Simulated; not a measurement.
HfGe2N4:
```
CELL_PARAMETERS angstrom
      3.13334     0.00000     0.00000
     -1.56667     2.71355     0.00000
      0.00000     0.00000    41.00000
ATOMIC_POSITIONS crystal
  N  0.33333 0.66667 0.41288
  Ge 0.66667 0.33333 0.42630
  N  0.66667 0.33333 0.47156
  Hf 0.00000 0.00000 0.50000
  N  0.33333 0.66667 0.52844
  Ge 0.33333 0.66667 0.57370
  N  0.66667 0.33333 0.58712
```
The layer is periodic in x and y and isolated along z.

Relaxed with r²SCAN+D4. Special points in fractions of this cell's reciprocal vectors: Γ (0.000, 0.000, 0.000); M (0.500, 0.000, 0.000); K (0.333, 0.333, 0.000).

List the band energies nearest the valence-band maximum at these points for r²SCAN+D4 in a plane-wave PAW code.

In eV from the valence-band maximum; about four levels below and three above (degenerate sets whole), none deeper than 8.9 eV; points with the same levels are listed once.

```csv
k,below,above
Γ,-2.12 -0.99 0.00 0.00,1.89 2.56 4.32 4.32
M,-2.55 -1.58 -0.71 -0.65,1.78 3.72 4.41
K,-3.22 -1.30 -1.23 -1.23,4.65 5.10 5.10
```

Space group P-3m1 (MA2Z4 (octahedral core, outer Z over the far inner Z)-type). The layer was typed in or built on a layer type; whether it exists free-standing was not checked. The r²SCAN+D4 relaxation kept the symmetry of its start; its stability against distortions is not shown here. The run is not spin-polarised. Scalar-relativistic: spin–orbit coupling is off unless named, which matters more the heavier the elements.

Potentials: the later of the program's two PAW sets.
